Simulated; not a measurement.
Nb (bcc (W type), Im-3m) at seven volumes, the unnamed program at the PBEsol level (PAW), scaled uniformly. One row is withheld.

| V (Å³/atom) | P (GPa) |
|---|---|
| 15.911 | 20.43 |
| 16.435 | 12.58 |
| 16.960 | ? |
| 17.484 | -0.01 |
| 18.009 | -5.05 |
| 18.533 | -9.43 |
| 19.058 | -13.23 |

Problem. Fit the shown pressures and predict the withheld one.

Solution. P = (3/2)B₀(x^(7/2) − x^(5/2))[1 + (3/4)(B′ − 4)(x − 1)] with x = (V₀/V)^(2/3). Least squares on the six rows gives V₀ = 17.483 Å³/atom, B₀ = 181 GPa, B′ = 3.84. At V = 16.960, x = 1.0205 and P = 5.83 GPa. The run itself gave 5.82 GPa.

Symmetry was held in the PBEsol relaxation. The run is not spin-polarised.

Potentials: the earlier of the program's two PAW sets. The files were generated under PBE; for other functionals the program regenerates the frozen cores, and for LDA and PBEsol the local potential too.
